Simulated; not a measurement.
Suppose Ga2Pt takes space group Pn-3m (No. 224), with Ga on 4c; Pt on 2a.

Theory: DFT PBE, scalar-relativistic, plane waves, PAW. Cutoff 420 eV, Γ-centred mesh, Gaussian smearing, no spin polarisation.

Formation energies are uncorrected and refer to the elements' standard structures at the same level.

Question: Give the relaxed lattice parameters and positions.

Answer:

Space group Pn-3m:1 (No. 224). a = 5.504 Å, b = 5.504 Å, c = 5.504 Å, α = 90.00°, β = 90.00°, γ = 90.00°
```csv
atom,site,symmetry,x,y,z
Ga,4c,.-3m,0.7500,0.7500,0.7500
Pt,2a,-43m,0.0000,0.0000,0.0000
```

It has the cuprite type. Ga has 2 Pt at 2.38 Å; Pt has 4 Ga at 2.38 Å.

Question: And its energy and gap?

Answer: The energy over the elements is −0.05 eV/atom and the gap on the 8×8×8 mesh of the 6-atom cell is 0 eV (a metal).

The last run used Gaussian smearing of 0.10 eV. These runs have no spin–orbit coupling, which can matter for Pt. A structure relaxed within its symmetry needn't be a true minimum. Another cell of Ga2Pt relaxed alike, in Fm-3m (a cell as deposited in COD), lies 0.52 eV/atom lower, so this cell isn't the stable form at this level.

Wall times, where recorded: PBE single point (6 atoms), 3.8 s; PBE cell relaxation (3 runs, 3 to 6 atoms), 24 to 41 s each. They ran on one thread of Intel Xeon Platinum 8375C (Ice Lake). This isn't a like-for-like benchmark. The hosts were shared with other jobs. The program was a development build.
